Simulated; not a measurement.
## TaNbN₂ under compression: one row to predict

The structure comes from a proposed guess, relaxed at this level; another structure or a mixture of phases may lie lower.

The calculation used DFT PBE, scalar-relativistic, plane waves, PAW. Cutoff 420 eV, Γ-centred 6×6×6 mesh (12-atom cell), Gaussian smearing of 0.10 eV, no spin polarisation.

```
Ta Nb N
1.0
     5.23578    0.00000    0.00000
    -2.61789    4.53432    0.00000
     0.00000    0.00000    5.83580
Ta Nb N
3 3 6
Direct
  0.00000 0.00000 0.00342
  0.66667 0.33333 0.25091
  0.33333 0.66667 0.25091
  0.00000 0.00000 0.49708
  0.66667 0.33333 0.74893
  0.33333 0.66667 0.74893
  0.00000 0.39270 0.49741
  0.60730 0.60730 0.49741
  0.39270 0.00000 0.49741
  0.00000 0.39021 0.00253
  0.60979 0.60979 0.00253
  0.39021 0.00000 0.00253
```

The cell was set to several volumes, with shape and atoms relaxed at each where symmetry leaves them free. Pressure is positive in compression, and energies count from the lowest row.

| row | V (Å³/atom) | P (GPa) | ΔE (meV/atom) | gap on mesh (eV) |
| --- | --- | --- | --- | --- |
| 1 | 10.160 | 49.16 | 190.0 | 0.00 |
| 2 | 10.506 | ? | ? | ? |
| 3 | 10.853 | 20.68 | 42.4 | 0.00 |
| 4 | 11.199 | 9.52 | 10.1 | 0.00 |
| 5 | 11.546 | 0.02 | 0.0 | 0.00 |
| 6 | 11.892 | -8.08 | 8.9 | 0.00 |
| 7 | 12.238 | -14.97 | 34.0 | 0.06 |
| 8 | 12.700 | -22.54 | 88.5 | 0.09 |

**Question.** Find B = −V·ΔP/ΔV from rows 4 and 6 and from rows 1 and 3, and from the two its slope B′ and its value B0 at zero pressure.

**Answer.** Rows 4 and 6 give −(11.199 + 11.892)/2 × (-8.08 − (9.52))/(11.892 − 11.199) = 293.2 GPa at a mean pressure of 0.72 GPa. Rows 1 and 3 give −(10.160 + 10.853)/2 × (20.68 − (49.16))/(10.853 − 10.160) = 431.8 GPa at a mean pressure of 34.92 GPa. So B′ = (431.8 − 293.2)/(34.92 − (0.72)) = 4.05 and B0 = 293.2 − 4.05 × (0.72) = 290.3 GPa. A third-order Birch–Murnaghan fit to all the energies gives B0 = 291.4 GPa and B′ = 4.3.

**Question.** Estimate the pressure and energy of row 2.

**Answer.** From row 5, V0 = 11.546 × (1 + (0.02)/290.3) = 11.547 Å³/atom. Murnaghan's form P = (B0/B′)·[(V0/V)^B′ − 1] gives (290.3/4.05) × [(11.547/10.506)^4.05 − 1] = 33.41 GPa; the computed pressure is 33.78 GPa, so the estimate is off by -0.37 GPa. The work of compression from row 3, with the mean of the two pressures, gives ΔE = 42.4 + (33.41 + 20.68)/2 × (10.853 − 10.506)/160.2 × 1000 = 101.0 meV/atom (1 eV/Å³ = 160.2 GPa); the computed value is 100.8 meV/atom. It has no gap on its mesh.

These runs have no spin–orbit coupling, which can matter for Ta. The zero gap may come from the functional, which often closes small gaps, or the cell may be a true semimetal. All volumes keep the k mesh of the relaxed cell. A later test with randomly moved atoms came back to the same energy, though modes that don't fit the test's cell weren't probed.

Wall times with 12 atoms in the input, where recorded: PBE cell relaxation (2 runs), 11 to 93 s each; PBE fixed-volume relaxation (7 runs), 64 to 80 s each. They ran on one thread of Intel Xeon 6975P-C (Granite Rapids). Launch command: `dft run input.yaml --threads 1 --pin off --max-ram 2560MiB --backend cpu --events-out ev --progress --plain --runs-dir out`. The times give a sense of scale, and aren't a controlled comparison. The hosts were shared, and the program was a development build.
